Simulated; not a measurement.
CaO:
Space group Pm-3m (No. 221); a = b = c = 2.888 Å, α = β = γ = 90.00°

```json
[
 {"atom": "Ca", "site": "1a", "symmetry": "m-3m", "x": "0.0000", "y": "0.0000", "z": "0.0000"},
 {"atom": "O", "site": "1b", "symmetry": "m-3m", "x": "0.5000", "y": "0.5000", "z": "0.5000"}
]
```

Relaxed with PBEsol. DFT-PBEsol with PAW potentials gives a gap of 2.69 eV.

### Question
What gap does HSE06 give on the same cell (PAW)?

### Answer
4.48 eV, 1.78 eV more. The hybrid was solved on a coarser mesh and at special points; its gap is the smallest among all of these.

```json
[
 {"k": "Γ", "v1 PBEsol": "-0.31", "c1 PBEsol": "2.69", "v1 HSE06": "-0.34", "c1 HSE06": "4.48"},
 {"k": "R", "v1 PBEsol": "-3.55", "c1 PBEsol": "8.09", "v1 HSE06": "(withheld)", "c1 HSE06": "(withheld)"},
 {"k": "M", "v1 PBEsol": "0.00", "c1 PBEsol": "3.86", "v1 HSE06": "(withheld)", "c1 HSE06": "(withheld)"},
 {"k": "X", "v1 PBEsol": "-0.83", "c1 PBEsol": "3.73", "v1 HSE06": "(withheld)", "c1 HSE06": "(withheld)"}
]
```

### Question
Top valence (v1) and lowest conduction level (c1) in eV from each method's valence maximum (which need not be a listed point): supply the withheld HSE06 values.

### Answer

- R, v1 HSE06: -3.74
- R, c1 HSE06: 10.21
- X, v1 HSE06: -0.85
- X, c1 HSE06: 5.65
- M, v1 HSE06: 0.00
- M, c1 HSE06: 5.68

Cost on shared cores: the PBEsol run (SCF on a 10×10×10 mesh, then bands and DOS) about 5 core-seconds (a rough figure), the HSE06 run (SCF on 7×7×7, then a few points) around 30 core-seconds (rough); the tasks are unlike.

This is a known high-pressure phase of the composition, computed here at zero pressure and temperature. The cell was relaxed with PBEsol under the symmetry of its start. At this level the phase is dynamically unstable (imaginary phonons).

Potentials: the earlier of the program's two PAW sets. The files were generated under PBE; for other functionals the program regenerates the frozen cores, and for LDA and PBEsol the local potential too.
